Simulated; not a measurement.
hypothetical ZnS (space group Pnma)

```xyz
8
Lattice="7.1852 0.0000 0.0000 0.0000 3.9361 0.0000 0.0000 0.0000 6.5811" Properties=species:S:1:pos:R:3 pbc="T T T"
Zn     4.7401     2.9521     5.9647
Zn     6.0377     0.9840     2.6741
Zn     2.4451     0.9840     0.6164
Zn     1.1475     2.9521     3.9070
S      2.2985     2.9521     5.9018
S      1.2941     0.9840     2.6112
S      4.8867     0.9840     0.6793
S      5.8911     2.9521     3.9699
```

The slice is a (100) plane (indices of the conventional cell) through the point (0.660, 0.750, 0.906) (fractional), spanned by u = [010] and v = [001] in vectors of this cell: u (3.94 Å) and v (6.58 Å, at 90° to u). It covers one period; positions are fractions (u, v).

The numbers are results of PBE (plane waves to 420 eV, PAW, scalar-relativistic), not measurements. k mesh 5×8×5. Inside the PAW spheres the values are not all-electron values, and peaks at nuclei hang on which shells count as valence. ZnS was placed on the given prototype; in this space group it isn't among the measured cells at hand, so it is a hypothetical phase, unless it forms under other conditions; the measured ambient cells at hand have space group No. 186 or 216. ZnS was relaxed with its symmetry unable to fall.

Three fields on this plane, each scaled to ten steps between its own extremes (0 low, 9 high; the total valence density on a logarithmic scale, the potential cut 8 eV below its top; x marks points blanked near nuclei; v = 0 in the bottom row):

Map A
```
|xxxxx7655555567xxxx|
|xxxxx6543333456xxxx|
|xxxx754322223457xxx|
|xxx76432111123467xx|
|8876543100011345678|
|7776542100001245677|
|7776542100001245677|
|7776543110011345677|
|7776543210012345677|
|7776543211112345677|
|7766543222222345667|
|6665543322223345566|
|6655443333333344556|
|5544433334433334445|
|4333333344443333333|
|2222233444444332222|
|1112233455554332211|
|0011234555555432110|
|0001345666666543100|
|0012356778877653210|
|002346789xx98764320|
|1124578xxxxxx875421|
|223568xxxxxxxx86532|
|334679xxxxxxxx97643|
|44568xxxxxxxxxx8654|
|55678xxxxxxxxxx8765|
|77778xxxxxxxxxx8777|
|xxx889xxxxxxxx988xx|
|xxxx999xxxxxx999xxx|
|xxxxx899xxxx998xxxx|
|xxxxx8888888888xxxx|
|xxxxx8766666678xxxx|
```

Map B
```
|xxxxx0477887641xxxx|
|xxxxx2578888752xxxx|
|xxxx046789987640xxx|
|xxx03578899887530xx|
|0024578899998875420|
|3456788999999887654|
|5567889999999988765|
|5567889999999988765|
|4567889999999988765|
|4567899998899998765|
|5567889888888998765|
|6778888887788888877|
|8888988777777889888|
|9999988766667889999|
|9999987665566789999|
|9999987665566789999|
|9999987765567789999|
|9999987766667789999|
|9999988766667889999|
|9999987654456789999|
|999987530xx03578999|
|9998752xxxxxx157899|
|998863xxxxxxxx36889|
|888750xxxxxxxx05788|
|77764xxxxxxxxxx4677|
|44553xxxxxxxxxx3554|
|00232xxxxxxxxxx2320|
|xxx010xxxxxxxx010xx|
|xxxx010xxxxxx010xxx|
|xxxxx120xxxx011xxxx|
|xxxxx0343333430xxxx|
|xxxxx0466666640xxxx|
```

Map C
```
|xxxxx1223443221xxxx|
|xxxxx1111111111xxxx|
|xxxx211100001112xxx|
|xxx21110000001112xx|
|2222211000000112222|
|4443321000000123344|
|7765431000000134567|
|8887542100001245788|
|9987642100001246789|
|9988653100001356889|
|9988753110011357889|
|8887642111111246788|
|8876532111111235678|
|7665321111111123566|
|5443211111111112344|
|2211111111111111112|
|0000001111111100000|
|0000011223322110000|
|0000123455554321000|
|0000246788887642000|
|000146899xx99864100|
|0013579xxxxxx975310|
|001478xxxxxxxx87410|
|012589xxxxxxxx98521|
|11358xxxxxxxxxx8531|
|11258xxxxxxxxxx8521|
|11247xxxxxxxxxx7321|
|xxx259xxxxxxxx952xx|
|xxxx379xxxxxx973xxx|
|xxxxx489xxxx984xxxx|
|xxxxx2578888752xxxx|
|xxxxx2356666532xxxx|
```

Task: Assign the maps to these fields: electron localisation function (ELF); valence electron density; electrostatic potential energy of an electron, from the cell's mean.

Result: A is the valence electron density; B is the electrostatic potential energy of an electron, from the cell's mean; C is the electron localisation function (ELF).
